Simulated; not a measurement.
Given:

Zr2N:
Space group P4₂/mnm (No. 136); a = b = 5.368 Å, c = 3.274 Å, α = β = γ = 90.00°

| atom | site | symmetry | x | y | z |
|---|---|---|---|---|---|
| Zr | 4f | m.2m | 0.2962 | 0.2962 | 0.0000 |
| N | 2a | m.mm | 0.0000 | 0.0000 | 0.0000 |

This is the PBEsol-relaxed structure.

Question: All from plane-wave PAW PBEsol, unless another level is named. Give the electronic character.

Answer: metallic (no gap).

Question: Next, the density of states at the Fermi level?

Answer: 0.50 states/eV per atom (mean over ±0.08 eV).

Question: What about the formation energy from the elements (no fitted shifts)?

Answer: -1.37 eV/atom.

Question: Predict the gap with spin–orbit coupling.

Answer: none (metallic).

Space group P4_2/mnm (anti-rutile). The workflow started from a Materials Project entry (that database holds measured and hypothetical structures alike); the Crystallography Open Database copy checked does not list it. Whether it is the stable phase at ambient conditions was not checked. Symmetry was held in the PBEsol relaxation; of distortions, only those at the zone centre were tested. The run is not spin-polarised. The references are the lowest solids computed at this level, not always the standard phases (solids in place of the gases). Scalar-relativistic: spin–orbit coupling is off unless named, which matters more the heavier the elements.

Potentials: the later of the program's two PAW sets.
